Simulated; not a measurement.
CuCl (zinc blende), relaxed with r²SCAN (plane waves, PAW): a = b = c = 5.357 Å, α = β = γ = 90.00°.

| Property | Value |
|---|---|
| gap (eV) | 0.96 |
| ΔH_f (eV/atom) | -0.50 |
| B₀ by P(V) fit (GPa) | 56.9 |
| K_Hill (GPa) | 56.8 |
| G_Hill (GPa) | 9.2 |
| ε∞ | 4.50 |
| electron conductivity mass (mₑ) | 0.27 |
| Θ_D (K) | 185 |

Question: The same phase is relaxed and computed with PBEsol in the same code. What are the cell and these values now?

Answer: a = b = c = 5.2899 Å, α = β = γ = 90.00°.

* **gap (eV)**: 0.55
* **ΔH_f (eV/atom)**: -0.37
* **B₀ by P(V) fit (GPa)**: 62.9
* **K_Hill (GPa)**: 62.9
* **G_Hill (GPa)**: 11.0
* **ε∞**: 5.59
* **electron conductivity mass (mₑ)**: 0.20
* **Θ_D (K)**: 201

All cells were relaxed under the symmetry of their starts (and spin orders); stability against distortions was not tested throughout. Rows with no word on spin ran without spin polarisation.

Potentials: the earlier of the program's two PAW sets. The files were generated under PBE; for other functionals the program regenerates the frozen cores, and for LDA and PBEsol the local potential too.

The program is a plane-wave DFT code.

Formation energies count from the lowest solids of the elements computed at the same level, not from gases.
